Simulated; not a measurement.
NiSb (CsCl type, space group No. 221) at seven volumes, plane-wave PAW PBEsol, scaled uniformly. One row is withheld.

| V (Å³/atom) | P (GPa) |
|---|---|
| 15.081 | 14.59 |
| 15.578 | ? |
| 16.075 | 3.96 |
| 16.573 | 0.00 |
| 17.070 | -3.29 |
| 17.567 | -6.13 |
| 18.064 | -8.57 |

Question: Fit the shown pressures and predict the withheld one.

Answer: Third-order Birch–Murnaghan: P = (3/2)B₀(x^(7/2) − x^(5/2))[1 + (3/4)(B′ − 4)(x − 1)] with x = (V₀/V)^(2/3). Least squares on the six rows gives V₀ = 16.574 Å³/atom, B₀ = 122.3 GPa, B′ = 4.93. At V = 15.578, x = 1.0422 and P = 8.83 GPa. The run itself gave 8.82 GPa.

Space group Pm-3m (CsCl type). A made-up cell: these elements were put on the sites of a structure type; neither database checked (COD, Materials Project) lists it. COD files the formula under space group No. 194. Its standing as an ambient phase is unchecked. The cell was relaxed with PBEsol under the symmetry of its start; its stability against distortions is not shown here. The workflow began spin-polarised and lost its moments. Scalar-relativistic: spin–orbit coupling is off unless named, which matters more the heavier the elements.

Potentials: the earlier of the program's two PAW sets. The files were generated under PBE; for other functionals the program regenerates the frozen cores, and for LDA and PBEsol the local potential too.
